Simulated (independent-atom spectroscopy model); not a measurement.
**TiH₆O₂F₆: X-ray fluorescence**

Material: TiH₆O₂F₆, density 2.184 g/cm³ (from a DFT-relaxed cell). Calculated with the Sherman equation for a thick sample under monochromatic light: primary fluorescence only, ideal detector. Only a fixed set of main lines is modelled (Kα, Kβ; from Sc Lℓ, Lη, Lα, Lβ1-4,6,15, Lγ1-3; from Gd Mα and Mβ, which are rough), and Siegbahn partners within 80 eV are merged at their weighted mean. Lines under 1 keV or 0.3 % are left out.

Conditions: 8.048 keV photons, incidence 60°, take-off 40° from the surface.

```tsv
energy (keV)	assignment	relative intensity	depth (μm)
4.509	Ti Kα1,2	100.0	23
4.932	Ti Kβ1,3	15.3	27
```

The depth is the 1/e sampling depth of each line in this geometry.

No peak is listed for H, O, F: its lines are not excited, lie outside the range or fall under the cut.
